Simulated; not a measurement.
A distorted cell of CoPdO2 (the delafossite PdCoO2, space group R-3m before the distortion):

```xyz
4
Lattice="1.4310 0.8262 5.9447 -1.4310 0.8262 5.9447 0.0000 -1.6523 5.9447" Properties=species:S:1:pos:R:3 pbc="T T T"
Pd     0.0000     0.0000     0.0000
Co     0.0000     0.0000     8.9171
O      0.0000     0.0000     2.0122
O      0.0000    -0.1971    15.7074
```

Calculation: PBE (plane waves to 420 eV, PAW, scalar-relativistic). k mesh 13×13×13 (Γ-centred), Fermi-Dirac smearing 0.05 eV. The energy includes the smearing's −TS. Stress and pressure are positive under compression. With partly filled bands, energies and forces of such displacements shift with the k mesh and the smearing. On this mesh the relaxed cell isn't quite at rest: it carries a pressure of 0.1 GPa (compression positive) at the zero of the scan. CoPdO2 is run without spin polarisation and with no Hubbard U. CoPdO2 was placed on the delafossite prototype, the structure in which this known metal crystallises. CoPdO2 was relaxed with its symmetry unable to fall.

What forces act on the atoms (eV/Å, Cartesian)?


```csv
atom,Fx,Fy,Fz
Pd1,0.000,-0.602,-0.674
Co2,0.000,-4.029,-2.392
O3,0.000,0.119,-0.332
O4,0.000,4.512,3.397
```

Give the stress tensor in GPa and the pressure.


```
    1.6      0.0      0.0
    0.0     15.4     11.5
    0.0     11.5      5.1
```
The pressure, a third of the trace, is 7.4 GPa.

In it atom 4 sits (0.000, -0.197, -0.115) Å away from its relaxed site. What is its energy relative to the relaxed cell?

561 meV/cell.

(A displaced cell: forces are minus the slopes of the energy, force constants its curvatures, and phonons follow from these.)
